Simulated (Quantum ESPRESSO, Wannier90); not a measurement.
## Wannier functions of CsICl2 (R-3m)

Structure: Materials Project mp-22990, symmetrised, not relaxed again. COD (Crystallography Open Database) has an entry of this formula and space group (matched by these alone). Computed values, not measurements, from PBEsol: Quantum ESPRESSO (norm-conserving PseudoDojo potentials, cutoff 56 Ry, no spin polarisation, no spin-orbit coupling) on a Γ-centred 6×6×6 mesh, then Wannier90. Density: 6×6×6 mesh, cold smearing 0.01 Ry. Spin-orbit coupling is left out although heavy elements are present.

On the energy scale of pw.x, whose zero is arbitrary, the valence-band maximum lies at 2.74 eV.

Input w.win:

```
num_bands = 1
num_wann = 1
exclude_bands = 1-3,5-26
num_iter = 1000
conv_tol = 1.0e-6
conv_window = 4
write_hr = true
write_u_matrices = true
auto_projections = true
begin unit_cell_cart
ang
    3.1837249010    1.8381244286    4.1458630000
   -3.1837249010    1.8381244286    4.1458630000
    0.0000000000   -3.6762488572    4.1458630000
end unit_cell_cart
begin atoms_frac
Cs   0.0000000000  0.0000000000  0.0000000000
I    0.5000000000  0.5000000000  0.5000000000
Cl  -0.2944470000 -0.2944470000 -0.2944470000
Cl   0.2944470000  0.2944470000  0.2944470000
end atoms_frac
mp_grid = 6 6 6
begin kpoints
0.0000000000 0.0000000000 0.0000000000
0.0000000000 0.0000000000 0.1666666667
0.0000000000 0.0000000000 0.3333333333
... (213 more lines: the 6x6x6 mesh through Gamma)
end kpoints
```

Input of pw2wannier90.x that gives the overlap and projection files (equivalent; here they were cut from one run over all bands):

```
&inputpp
  outdir = './out'
  prefix = 'pwscf'
  seedname = 'w'
  write_amn = .true.
  write_mmn = .true.
  atom_proj = .true.
  atom_proj_exclude = 1 2 3 4 5 7 8 9 10 11 12 13 14 15 16 17
/
```

Output w.wout (banner and timings cut):

```
                                    ------
                                    SYSTEM
                                    ------

                              Lattice Vectors (Ang)
                    a_1     3.183725   1.838124   4.145863
                    a_2    -3.183725   1.838124   4.145863
                    a_3     0.000000  -3.676249   4.145863

                   Unit Cell Volume:     145.57159  (Ang^3)

                        Reciprocal-Space Vectors (Ang^-1)
                    b_1     0.986766   0.569710   0.505177
                    b_2    -0.986766   0.569710   0.505177
                    b_3     0.000000  -1.139420   0.505177

 *----------------------------------------------------------------------------*
 |   Site       Fractional Coordinate          Cartesian Coordinate (Ang)     |
 +----------------------------------------------------------------------------+
 | cs   1   0.00000   0.00000   0.00000   |    0.00000   0.00000   0.00000    |
 | i    1   0.50000   0.50000   0.50000   |    0.00000   0.00000   6.21879    |
 | cl   1  -0.29445  -0.29445  -0.29445   |    0.00000   0.00000  -3.66221    |
 | cl   2   0.29445   0.29445   0.29445   |    0.00000   0.00000   3.66221    |
 *----------------------------------------------------------------------------*
                                ------------
                                K-POINT GRID
                                ------------

             Grid size =  6 x  6 x  6      Total points =  216

 *---------------------------------- MAIN ------------------------------------*
 |  Number of Wannier Functions               :                 1             |
 |  Number of Objective Wannier Functions     :                 1             |
 |  Number of input Bloch states              :                 1             |
 |  Output verbosity (1=low, 5=high)          :                 1             |
 |  Timing Level (1=low, 5=high)              :                 1             |
 |  Optimisation (0=memory, 3=speed)          :                 3             |
 |  Length Unit                               :               Ang             |
 |  Post-processing setup (write *.nnkp)      :                 F             |
 |  Using Gamma-only branch of algorithms     :                 F             |
 *----------------------------------------------------------------------------*
 *------------------------------- WANNIERISE ---------------------------------*
 |  Total number of iterations                :              1000             |
 |  Number of CG steps before reset           :                 5             |
 |  Trial step length for line search         :             2.000             |
 |  Convergence tolerence                     :         0.100E-05             |
 |  Convergence window                        :                 4             |
 |  Iterations between writing output         :                 1             |
 |  Iterations between backing up to disk     :               100             |
 |  Write r^2_nm to file                      :                 F             |
 |  Write xyz WF centres to file              :                 F             |
 |  Write on-site energies <0n|H|0n> to file  :                 F             |
 |  Use guiding centre to control phases      :                 F             |
 |  Use phases for initial projections        :                 F             |
 *----------------------------------------------------------------------------*
 *-------------------------------- PLOTTING ----------------------------------*
 |  Plotting Hamiltonian in WF basis          :                 T             |
 *----------------------------------------------------------------------------*

 *---------------------------------- K-MESH ----------------------------------*
 +----------------------------------------------------------------------------+
 |                    Distance to Nearest-Neighbour Shells                    |
 |                    ------------------------------------                    |
 |          Shell             Distance (Ang^-1)          Multiplicity         |
 |          -----             -----------------          ------------         |
 |             1                   0.207731                      6            |
 |             2                   0.252589                      2            |
 |             3                   0.253809                      6            |
 |             4                   0.328922                      6            |
 |             5                   0.386636                      6            |
 |             6                   0.389027                      6            |
 |             7                   0.414718                     12            |
 |             8                   0.415462                      6            |
       ... (lines left out)
 +----------------------------------------------------------------------------+
 | The b-vectors are chosen automatically                                     |
 | The following shells are used:                       1,  2                 |
 +----------------------------------------------------------------------------+
 |                        Shell   # Nearest-Neighbours                        |
 |                        -----   --------------------                        |
 |                          1               6                                 |
 |                          2               2                                 |
 +----------------------------------------------------------------------------+
 | Completeness relation is fully satisfied [Eq. (B1), PRB 56, 12847 (1997)]  |
 +----------------------------------------------------------------------------+
 |                  b_k Vectors (Ang^-1) and Weights (Ang^2)                  |
 |                  ----------------------------------------                  |
 |            No.         b_k(x)      b_k(y)      b_k(z)        w_b           |
 |            ---        --------------------------------     --------        |
 |             1         0.000000   -0.189903    0.084196     9.243019        |
 |             2        -0.164461    0.094952    0.084196     9.243019        |
 |             3         0.164461    0.094952    0.084196     9.243019        |
 |             4         0.000000    0.189903   -0.084196     9.243019        |
 |             5         0.164461   -0.094952   -0.084196     9.243019        |
 |             6        -0.164461   -0.094952   -0.084196     9.243019        |
 |             7         0.000000    0.000000    0.252589     4.755864        |
 |             8         0.000000    0.000000   -0.252589     4.755864        |
 +----------------------------------------------------------------------------+
 |                           b_k Directions (Ang^-1)                          |
 |                           -----------------------                          |
 |            No.           x           y           z                         |
 |            ---        --------------------------------                     |
 |             1         0.000000   -0.189903    0.084196                     |
 |             2        -0.164461    0.094952    0.084196                     |
 |             3         0.164461    0.094952    0.084196                     |
 |             4         0.000000    0.000000    0.252589                     |
 +----------------------------------------------------------------------------+

 Starting a new Wannier90 calculation ...

 Reading overlaps from w.mmn

 Reading projections from w.amn

 *------------------------------- WANNIERISE ---------------------------------*
 +--------------------------------------------------------------------+<-- CONV
 | Iter  Delta Spread     RMS Gradient      Spread (Ang^2)            |<-- CONV
 +--------------------------------------------------------------------+<-- CONV

 ------------------------------------------------------------------------------
 Initial State
  WF centre and spread    1  ( -0.000000, -0.000000,  6.218794 )     2.99059551
  Sum of centres and spreads ( -0.000000, -0.000000,  6.218794 )     2.99059551

      0     0.299E+01     0.0000000000        2.9905954896  <-- CONV
        O_D=      0.0000000 O_OD=      0.0000000 O_TOT=      2.9905955 <-- SPRD
 ------------------------------------------------------------------------------
      1     0.000E+00     0.0000000050        2.9905954896  <-- CONV
        O_D=      0.0000000 O_OD=      0.0000000 O_TOT=      2.9905955 <-- SPRD
      2     0.000E+00     0.0000000050        2.9905954896  <-- CONV
        O_D=      0.0000000 O_OD=      0.0000000 O_TOT=      2.9905955 <-- SPRD
      3     0.000E+00     0.0000000049        2.9905954896  <-- CONV
        O_D=      0.0000000 O_OD=      0.0000000 O_TOT=      2.9905955 <-- SPRD
      4     0.000E+00     0.0000000049        2.9905954896  <-- CONV
        O_D=      0.0000000 O_OD=      0.0000000 O_TOT=      2.9905955 <-- SPRD
             <<<     Delta < 1.000E-06  over  4 iterations     >>>
             <<< Wannierisation convergence criteria satisfied >>>
 Final State
  WF centre and spread    1  ( -0.000000, -0.000000,  6.218794 )     2.99059551
  Sum of centres and spreads ( -0.000000, -0.000000,  6.218794 )     2.99059551

         Spreads (Ang^2)       Omega I      =     2.990595490
        ================       Omega D      =     0.000000000
                               Omega OD     =     0.000000000
    Final Spread (Ang^2)       Omega Total  =     2.990595490
```
